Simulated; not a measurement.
Sb₂W:
```
CELL_PARAMETERS angstrom
      1.68025    -6.41675     0.00000
      1.68025     6.41675     0.00000
      0.00000     0.00000     5.94497
ATOMIC_POSITIONS crystal
  W  0.89974 0.10026 0.49941
  W  0.10026 0.89974 0.99941
  Sb 0.56041 0.43959 0.36104
  Sb 0.43959 0.56041 0.86104
  Sb 0.29098 0.70902 0.21456
  Sb 0.70902 0.29098 0.71456
```

This is the PBEsol-relaxed structure.

### Question
All from DFT-PBEsol with PAW potentials, unless another level is named. Give the electronic character.

### Answer
metallic (no gap).

### Question
Predict the formation energy from the elements (no fitted shifts).

### Answer
0.31 eV/atom.

### Question
Next, the density of states at the Fermi level?

### Answer
0.20 states/eV per atom (mean over ±0.08 eV).

Space group Cmc2_1. The start of the workflow was typed in or built on a structure type; neither database checked (COD, Materials Project) lists it. Its standing as an ambient phase is unchecked. The PBEsol relaxation kept the symmetry of its start; whether a distortion lowers the energy is not shown. The run is not spin-polarised. The volume moved by -21 % from the start of the relaxation. Its formation energy is positive at this level, so the cell may be metastable or incomplete. The references are the lowest solids computed at this level, not always the standard phases. Spin–orbit coupling is left out wherever it is not named.

Potentials: the earlier of the program's two PAW sets. The files were generated under PBE; for other functionals the program regenerates the frozen cores, and for LDA and PBEsol the local potential too.
